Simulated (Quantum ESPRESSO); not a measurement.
**¹¹⁹Sn Mössbauer quadrupole splitting in SnF3**

```yaml
crystal:
  lattice:
    - [0.00000, 4.30549, 4.43595]
    - [4.30549, 0.00000, 4.43595]
    - [4.30549, 4.30549, 0.00000]
  atoms:
    - { symbol: Sn, position: [0.50000, 0.50000, 0.50000] }
    - { symbol: Sn, position: [0.00000, 0.00000, 0.00000] }
    - { symbol: F, position: [0.73103, 0.26897, 0.73103] }
    - { symbol: F, position: [0.26897, 0.73103, 0.26897] }
    - { symbol: F, position: [0.73103, 0.26897, 0.26897] }
    - { symbol: F, position: [0.26897, 0.73103, 0.73103] }
    - { symbol: F, position: [0.72579, 0.72579, 0.27421] }
    - { symbol: F, position: [0.27421, 0.27421, 0.72579] }
```
The cell was made here from a computed Materials Project entry: strained by +2 % along the cube axis and by -1 % across it, atoms relaxed (PBE without dispersion, pw.x of a modified build of Quantum ESPRESSO, symmetry kept). The parent is SnF3 in Fm-3m; whether this form has been observed was not checked. Stability against distortions was not tested.

Cores are frozen. Against all-electron runs on small test molecules, this scheme's |Vzz| missed by −6 to +4 % (−29 % in KF) on F. Sn had no test against all-electron runs. Spin–orbit coupling is left out, a limit on Sn.

Question: Which quadrupole splittings follow from PBE PAW (JTH datasets; density from pw.x of Quantum ESPRESSO, gradients reconstructed from it by a script) (22.5 Ha, k-mesh 5×5×5 through Γ), with |Q| = 0.132 barn for the excited I = 3/2 Mössbauer level and E_γ = 23.875 keV? Use Δ = ½|eQVzz|(1 + η²/3)^½ c/E_γ, as seen without magnetic splitting.

Answer: 
| site | Vzz (10²¹ V/m²) | η | Δ (mm/s) |
|---|---|---|---|
| Sn1 (atom 1) | 0.26 | 0.00 | 0.02 |
| Sn2 (atom 2) | 3.64 | 0.00 | 0.30 |
